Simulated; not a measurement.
**Calculated ¹⁷O NMR of the central transition for La2Pt2O7**

Cell: a computed structure from the Materials Project (it need not be an observed phase).

```cif
data_La2Pt2O7
_symmetry_space_group_name_H-M 'Fd-3m:1'
_symmetry_Int_Tables_number 227
_cell_length_a 10.5435
_cell_length_b 10.5435
_cell_length_c 10.5435
_cell_angle_alpha 90.000
_cell_angle_beta 90.000
_cell_angle_gamma 90.000
loop_
_atom_site_label
_atom_site_type_symbol
_atom_site_symmetry_multiplicity
_atom_site_Wyckoff_symbol
_atom_site_fract_x
_atom_site_fract_y
_atom_site_fract_z
La La 16 d 0.1250 0.3750 0.8750
Pt Pt 16 c 0.3750 0.3750 0.1250
O9 O 48 f 0.2933 0.5000 0.0000
O12 O 8 b 0.0000 0.0000 0.5000
```

One atom of each set is listed; the run and its k-mesh use a cell of 22 atoms with edges of 7.46, 7.46, 7.46 Å.

The numbers come from a DFT calculation (r2SCAN, plane waves and PAW, scalar-relativistic, 500 eV cutoff, Γ-centred 4×4×4 k-points, Fermi–Dirac smearing 0.02 eV).

¹⁷O has I = 5/2 and Q = -25.58 mb (Pyykkö 2018); at 16.4 T its Larmor frequency is ν₀ = 94.7 MHz. Only the quadrupole interaction is simulated: positions count from each site's isotropic chemical shift, and J coupling is left out, as are shift anisotropy and dipolar coupling, which fast spinning averages.

(1) What does the ¹⁷O spectrum (fast magic-angle spinning) show for each site?

## Answers

(1) 

```
site                                      first shell  C_Q (MHz)     η  P_Q (MHz)  δ_QIS (ppm)  breadth (kHz)
  O9  2 Pt at 2.05 Å, angle 130°; also 2 La at 2.57 Å      -7.97  0.97       9.15        -56.0           11.7
 O12                                   4 La at 2.28 Å          0     –          0            0              0
```

δ_QIS = −(ν_Q²/30ν₀²)[I(I+1) − 3/4](1 + η²/3) × 10⁶ ppm with ν_Q = 3|C_Q|/[2I(2I−1)]; it falls as 1/B₀² in ppm, and the breadth as 1/B₀ in kHz.

O12 sits on a cubic site, where every gradient vanishes.

Without spin–orbit coupling the gradients at and beside Pt can be off by some per cent, at some sites by more.

The run took 75 s of wall time (75 s of CPU time) and 1.7 GiB at its peak, on 1 thread of Arm Neoverse V2 (aarch64; 8 cores open to the job, memory cap 2.5 GiB, no GPU), a shared host with a load of 0.6 a core.
